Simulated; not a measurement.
ZrMo2:
```
CELL_PARAMETERS angstrom
      0.00000     3.80554     3.80554
      3.80554     0.00000     3.80554
      3.80554     3.80554     0.00000
ATOMIC_POSITIONS crystal
  Zr 0.75000 0.75000 0.75000
  Zr 0.50000 0.50000 0.50000
  Mo 0.12500 0.62500 0.12500
  Mo 0.12500 0.12500 0.12500
  Mo 0.62500 0.12500 0.12500
  Mo 0.12500 0.12500 0.62500
```

Relaxed with PBE. Special points in fractions of this cell's reciprocal vectors: Γ (0.000, 0.000, 0.000); X (0.500, 0.000, 0.500); U (0.625, 0.250, 0.625); K (0.375, 0.375, 0.750); L (0.500, 0.500, 0.500); W (0.500, 0.250, 0.750).

Question: List the band energies nearest the Fermi level at these points for the unnamed program at the PBE level (PAW).

Answer: In eV from the Fermi level; about four levels below and three above (degenerate sets whole), none deeper than 8.9 eV; points with the same levels are listed once.

| k | below | above |
|---|---|---|
| Γ | -2.36 -2.36 -0.52 -0.52 | 0.37 0.37 0.37 |
| X | -0.97 -0.97 -0.47 -0.47 | 1.41 1.41 1.71 1.71 |
| U | -1.18 -0.77 -0.48 -0.29 | 0.33 0.76 0.77 |
| L | -1.24 -1.24 -0.88 -0.88 -0.76 | 1.37 1.37 1.47 1.47 |
| W | -0.75 -0.75 -0.21 -0.21 | 0.71 0.71 2.26 2.26 |

Space group Fd-3m (cubic Laves (MgCu2 type)). The workflow started from a Materials Project entry (that database holds measured and hypothetical structures alike); the Crystallography Open Database files this formula in space group No. 227, but the cells were not matched. Its standing as an ambient phase is unchecked. The PBE relaxation kept the symmetry of its start; of distortions, only those at the zone centre were tested. No spin polarisation was allowed. Scalar-relativistic: spin–orbit coupling is off unless named, which matters more the heavier the elements.

Potentials: the later of the program's two PAW sets.
